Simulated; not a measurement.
Consider the following.

GaAs:
```cif
data_AsGa
_chemical_formula_sum 'Ga1 As1'
_space_group_name_H-M_alt 'P 1'
_space_group_IT_number 1
_cell_length_a 4.00170
_cell_length_b 4.00170
_cell_length_c 4.00170
_cell_angle_alpha 60.000
_cell_angle_beta 60.000
_cell_angle_gamma 60.000
loop_
_space_group_symop_operation_xyz
  'x, y, z'
loop_
_atom_site_label
_atom_site_type_symbol
_atom_site_fract_x
_atom_site_fract_y
_atom_site_fract_z
_atom_site_occupancy
Ga1 Ga 0.00000 0.00000 0.00000 1
As1 As 0.75000 0.75000 0.75000 1
```

This is the PBEsol-relaxed structure.

Task: All from the unnamed program at the PBEsol level (PAW), unless another level is named. Predict the formation energy from the elements (no fitted shifts).

Result: -317 meV/atom.

Task: Predict the gap with spin–orbit coupling.

Result: 0.31 eV.

Task: What about the electron effective mass with spin–orbit coupling?

Result: 0.022 mₑ (isotropic).

Task: Next, the weight of the conduction-edge state by species (Voronoi cells)?

Result: Ga 58 %, As 42 %.

Space group F-43m (zinc blende). The PBEsol relaxation kept the symmetry of its start. The references are the lowest solids computed at this level, not always the standard phases. Spin–orbit coupling is left out wherever it is not named.

Potentials: the earlier of the program's two PAW sets. The files were generated under PBE; for other functionals the program regenerates the frozen cores, and for LDA and PBEsol the local potential too.
